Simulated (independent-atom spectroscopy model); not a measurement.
## X-ray reflectivity of SiO₂ / WSe₂ / Fe / C / GaN

Simulated: specular X-ray reflectivity by Parratt recursion with Névot-Croce roughness and Henke factors; no beam divergence or background; θ is the grazing angle of incidence, not 2θ. Photon energy 8047.8 eV; layers from the top.

```
layer  density (g/cm³)  thickness (nm)  roughness of its top (nm)
 SiO₂              2.1            44.2                       0.87
 WSe₂             8.34            16.9                       0.35
   Fe             6.79            33.4                       0.85
    C             2.01            7.62                       0.54
  GaN             6.15       substrate                       0.14
```

```
θ (°)  log₁₀ R
 0.06     0.00
 0.07     0.00
 0.08     0.00
 0.09    -0.01
  0.1    -0.01
 0.11    -0.01
 0.12    -0.01
 0.13    -0.01
 0.14    -0.01
 0.15    -0.01
 0.16    -0.01
 0.17    -0.02
 0.18    -0.02
 0.19    -0.02
  0.2    -0.03
 0.21    -0.05
 0.22    -0.13
 0.23    -0.54
 0.24    -0.12
 0.25    -0.09
 0.26    -0.12
 0.27    -0.20
 0.28    -0.22
 0.29    -0.15
  0.3    -0.12
 0.31    -0.12
 0.32    -0.15
 0.33    -0.21
 0.34    -0.25
 0.35    -0.26
 0.36    -0.26
 0.37    -0.30
 0.38    -0.40
 0.39    -0.61
  0.4    -0.93
 0.41    -1.14
 0.42    -1.15
 0.43    -1.19
 0.44    -1.36
 0.45    -1.35
 0.46    -1.22
 0.47    -1.27
 0.48    -1.55
 0.49    -1.94
  0.5    -2.07
 0.51    -1.84
 0.52    -1.59
 0.53    -1.49
 0.54    -1.56
 0.55    -1.74
 0.56    -1.93
 0.57    -2.12
 0.58    -2.33
 0.59    -2.48
  0.6    -2.42
 0.61    -2.26
 0.62    -2.13
 0.63    -2.10
 0.64    -2.21
 0.65    -2.37
```

The reflectivity stays below one half from 0.37° on. Away from its ends the grid shows 5 minima deeper than 0.02 in log₁₀ R, and log₁₀ R is -2.4 at 0.65°.
